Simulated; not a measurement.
This cell of hypothetical GaAs (rock salt) is off equilibrium:

```xyz
2
Lattice="0.0000 2.6648 2.8780 2.6648 0.0000 2.8780 2.6648 2.6648 0.0000" Properties=species:S:1:pos:R:3 pbc="T T T"
As     0.0000     0.0000     0.0000
Ga     2.6648     2.6648     2.8780
```

All values below come from r2SCAN (plane waves to 500 eV, PAW, scalar-relativistic). k mesh 15×15×15 (Γ-centred), Fermi-Dirac smearing 0.05 eV. Energies are smeared free energies. Compression counts positive. With partly filled bands, the response to shear is sensitive to the k mesh, so small differences along c/a are uncertain. GaAs was placed on the rocksalt prototype; in this space group it isn't among the measured cells at hand, so it is a hypothetical phase, unless it forms under other conditions; the measured ambient cells at hand have space group No. 216. GaAs was relaxed with its symmetry unable to fall.

Task: What is the stress tensor (GPa)?

Result: 
```
   -3.1      0.0      0.0
    0.0     -3.1      0.0
    0.0      0.0     -7.6
```
The pressure, a third of the trace, is -4.6 GPa.

Task: It is the relaxed cell deformed to V/V₀ = 1.080, (c/a)/(c/a)₀ = 1.080, c along z, fractional positions held. What is its energy relative to the relaxed cell?

Result: 41 meV/atom.

(Under strain, the slope of the energy per volume gives the stress and its curvature an elastic modulus.)
